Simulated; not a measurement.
## Energy ranking of LiAlO structures

Level of theory: DFT PBE, scalar-relativistic, plane waves, PAW. All cells share a 420 eV cutoff and Γ-centred k meshes spaced at most about 0.3 Å⁻¹ (about 0.25 or finer for metals, 2π included). No spin polarisation.

Energies over the elements count from the elements' standard structures at the same level (O₂ as a molecule), with no fitted energy shifts.

All energies are static (0 K, no zero-point motion). Larger cells and other orderings weren't all tried, so the list isn't exhaustive. No dispersion correction is applied, so the spacing and binding between layers, chains or molecules are poorly described (P6_3/mmc), and this can change margins and order among such cells. Kohn–Sham gaps at this level usually fall short of measured ones.

Invented guesses were relaxed alike, and ends that match in structure were merged. ΔE counts from the first row. Coordination counts O atoms around Al and Li (those within 1.25 times the shortest such distance or 1.15 times the sum of covalent radii; a plus sign parts nearer from farther groups; the shortest distance is added where it is long for a bond). The ends were matched against large subsets of the Crystallography Open Database and the Materials Project, so a missing match doesn't prove that a structure is unreported.

| # | reached from | type and space group | atoms | Å³/atom | coordination | ΔE (meV/atom) | gap on mesh (eV) | in databases |
| --- | --- | --- | --- | --- | --- | --- | --- | --- |
| 1 | SrClF type (P4/nmm) | P4/nmm (No. 129) | 6 | 13.6 | Li 4 from 3.2 Å, Al 4 | 0 | 0.17 | no match |
| 2 | random cell | P4/nmm (No. 129) | 6 | 11.2 | Li 4 from 3.1 Å, Al 1+4 | 298 | 1.51 | no match |
| 3 | SmPPt type (P-6m2) | P-6m2 (No. 187) | 3 | 15.2 | Li 6 from 3.2 Å, Al 3 | 355 | 0.00 | no match |
| 4 | YCuSi type (P6_3/mmc) | P6_3/mmc (No. 194) | 6 | 16.3 | Li 6 from 3.3 Å, Al 3 | 372 | 0.00 | no match |
| 5 | NaZnSb type (P4/nmm) | P4/nmm (No. 129) | 6 | 11.7 | Li 1, Al 4 from 2.4 Å | 644 | 0.00 | no match |
| 6 | YCuGe type (P-6m2) | P-6m2 (No. 187) | 3 | 13.1 | Li 6 from 2.7 Å, Al 6 from 2.7 Å | 1475 | 0.19 | no match |

The lowest: Space group P4/nmm (No. 129), tetragonal, a = 3.511 Å, c = 6.609 Å. Li is surrounded by 4 Li at 2.74 Å and 5 Al at 3.03–3.11 Å; around Al lie 4 O at 1.95 Å, 4 Al at 3.01 Å and 5 Li at 3.03–3.11 Å; O has 4 Al at 1.95 Å and 4 O at 2.48 Å. Its energy over the elements is −1.445 eV/atom. Whether it is stable depends on the other phases of the system, which aren't compared here. An observed structure of this formula, if there is one, may be missing.

```cif
data_structure
_symmetry_space_group_name_H-M 'P4/nmm:1'
_symmetry_Int_Tables_number 129
_cell_length_a 3.5107
_cell_length_b 3.5107
_cell_length_c 6.6088
_cell_angle_alpha 90.000
_cell_angle_beta 90.000
_cell_angle_gamma 90.000
_cell_volume 81.45
loop_
_atom_site_label
_atom_site_type_symbol
_atom_site_symmetry_multiplicity
_atom_site_Wyckoff_symbol
_atom_site_fract_x
_atom_site_fract_y
_atom_site_fract_z
_atom_site_occupancy
Li1 Li 2 c 0.50000 0.00000 0.41289 1
Al1 Al 2 c 0.50000 0.00000 0.87080 1
O1 O 2 a 0.00000 0.00000 0.00000 1
```

The second: Space group P4/nmm (No. 129), tetragonal, a = 3.119 Å, c = 6.916 Å. Around Li lie 4 Li at 2.21 Å; around Al lie 1 O at 1.87 Å and 4 O at 2.24 Å; O has 1 Al at 1.87 Å and 4 Al at 2.24 Å. Counting O atoms around Al and Li, the first has Li 4 from 3.2 Å, Al 4 and the second has Li 4 from 3.1 Å, Al 1+4. Cells relaxed within their symmetry can be saddle points.

```xyz
6
Lattice="3.1185 0.0000 0.0000 0.0000 3.1185 0.0000 0.0000 0.0000 6.9164" Properties=species:S:1:pos:R:3 pbc="T T T"
Li    0.0000    0.0000    0.0000
Li    1.5593    1.5593    0.0000
Al    1.5593    0.0000    4.5822
Al    0.0000    1.5593    2.3343
O     1.5593    0.0000    2.7148
O     0.0000    1.5593    4.2016
```

Some types were kept out of the candidates beforehand, so the set may lack a known form.
